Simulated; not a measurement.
Geometry optimisation: input, command and trajectory.

```yaml
crystal:
  lattice:
    - [4.6398365462, -1.6906870758, -0.0082405574]
    - [4.6398365462, 1.6906870758, -0.0082405574]
    - [-3.8067610622, 0.0, 6.7640885821]
  atoms:
    - { symbol: Nb, position: [0.1573211441, 0.1573211441, 0.1965332733] }
    - { symbol: Nb, position: [0.8426788559, 0.8426788559, 0.8034667267] }
    - { symbol: As, position: [0.4051778105, 0.4051778105, 0.1050514573] }
    - { symbol: As, position: [0.5948221895, 0.5948221895, 0.8949485427] }
    - { symbol: As, position: [0.8594070142, 0.8594070142, 0.4713876457] }
    - { symbol: As, position: [0.1405929858, 0.1405929858, 0.5286123543] }
basis:
  ecutwfc: 500
kpoints:
  mp_grid: { grid: [12, 12, 6] }
hamiltonian:
  xc: r2scan
scf:
  occupations: { method: gaussian, width: 0.1 }
output:
  forces: true
  stress: true
  eigenvalues: true
relax:
  adjacent_minimum: "off"
  f_tol: 0.01
  max_steps: 30
  cell: { stress_tol: 0.1, fix: [volume] }
```

```bash
dft run input.yaml --threads 2 --pin off --max-ram 5120MiB --backend cpu --events-out ev --progress --plain --runs-dir out
```

Method: DFT r2SCAN, scalar-relativistic, plane waves, PAW.

The volume is held at 0.97 times that of the relaxed cell.

Of 5 frames 4 are shown, positions in Å and forces in eV/Å; the SCF threshold varies from step to step. Steps run on the plane waves of an earlier cell, with a Pulay correction in the pressure. The basis is chosen afresh for the last frame, the zero of the energies, and at times for earlier ones too; energy and pressure step there, also at an unchanged geometry. The mark taken_back stands on steps that the optimiser undid.

```xyz
6
Lattice="4.6398 -1.6907 -0.0082 4.6398 1.6907 -0.0082 -3.8068 0.0000 6.7641" Properties=species:S:1:pos:R:3:forces:R:3 pbc="T T T" step=1 free_energy_over_end_meV_per_atom=0.59 pressure_GPa=4.69
Nb    0.7117    0.0000    1.3268    0.0418    0.0000    0.0047
Nb    4.7612    0.0000    5.4208   -0.0418    0.0000   -0.0047
As    3.3600    0.0000    0.7039   -0.1330    0.0000    0.1267
As    2.1129    0.0000    6.0437    0.1330    0.0000   -0.1267
As    6.1806    0.0000    3.1743    0.0782    0.0000    0.0348
As   -0.7076    0.0000    3.5733   -0.0782    0.0000   -0.0348
6
Lattice="4.6766 -1.6742 0.0046 4.6766 1.6742 0.0046 -3.8182 0.0000 6.7664" Properties=species:S:1:pos:R:3:forces:R:3 pbc="T T T" step=2 free_energy_over_end_meV_per_atom=2.53 pressure_GPa=3.65 taken_back
Nb    0.7227    0.0000    1.3277   -0.0275    0.0000    0.0503
Nb    4.8123    0.0000    5.4479    0.0275    0.0000   -0.0503
As    3.3692    0.0000    0.7506    0.2263    0.0000   -0.2199
As    2.1657    0.0000    6.0249   -0.2263    0.0000    0.2199
As    6.2485    0.0000    3.2049   -0.1374    0.0000   -0.0749
As   -0.7135    0.0000    3.5707    0.1374    0.0000    0.0749
6
Lattice="4.6501 -1.6864 -0.0043 4.6501 1.6864 -0.0043 -3.8095 0.0000 6.7632" Properties=species:S:1:pos:R:3:forces:R:3 pbc="T T T" step=3 free_energy_over_end_meV_per_atom=0.00 pressure_GPa=4.34
Nb    0.7157    0.0000    1.3271    0.0042    0.0000    0.0004
Nb    4.7750    0.0000    5.4274   -0.0042    0.0000   -0.0004
As    3.3614    0.0000    0.7200    0.0031    0.0000    0.0002
As    2.1294    0.0000    6.0345   -0.0031    0.0000   -0.0002
As    6.2001    0.0000    3.1830    0.0106    0.0000   -0.0003
As   -0.7094    0.0000    3.5715   -0.0106    0.0000    0.0003
6
Lattice="4.6499 -1.6864 -0.0044 4.6499 1.6864 -0.0044 -3.8095 0.0000 6.7633" Properties=species:S:1:pos:R:3:forces:R:3 pbc="T T T" step=5 free_energy_over_end_meV_per_atom=0.00 pressure_GPa=4.34
Nb    0.7160    0.0000    1.3271    0.0003    0.0000   -0.0008
Nb    4.7744    0.0000    5.4273   -0.0003    0.0000    0.0008
As    3.3615    0.0000    0.7200    0.0012    0.0000    0.0004
As    2.1288    0.0000    6.0344   -0.0012    0.0000   -0.0004
As    6.1999    0.0000    3.1829    0.0086    0.0000    0.0005
As   -0.7095    0.0000    3.5715   -0.0086    0.0000   -0.0005
```

The run took 4.8 min on 2 threads of Arm Neoverse V2, on a shared host, peak memory 1.6 GiB.